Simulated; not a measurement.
Q: Monolayer CaH$_{2}$Si$_{2}$ (H-capped MSi2 (111) trilayer-type, P-3m1 in the vacuum cell, 5 atoms) is relaxed with the unnamed program at the r²SCAN+D4 level (PAW). What in-plane lattice and thickness result?

A: a = 3.245 Å; 7.55 Å between the outermost nuclei.

Electronic character: metallic. Work function: 4.67 eV. Highest zone-centre frequency: 2175 cm⁻¹. Dynamical stability at Γ: no clearly imaginary mode. Bader charges: H -0.66, Si +0.07, Ca +1.17 e.

The layer was typed in or built on a layer type; whether it exists free-standing was not checked. The cell was relaxed with r²SCAN+D4 under the symmetry of its start. As this level gives no gap, phonon frequencies hold no LO–TO term and depend on the k-mesh and smearing (Fermi–Dirac, 0.1 eV here).

Potentials: the later of the program's two PAW sets.
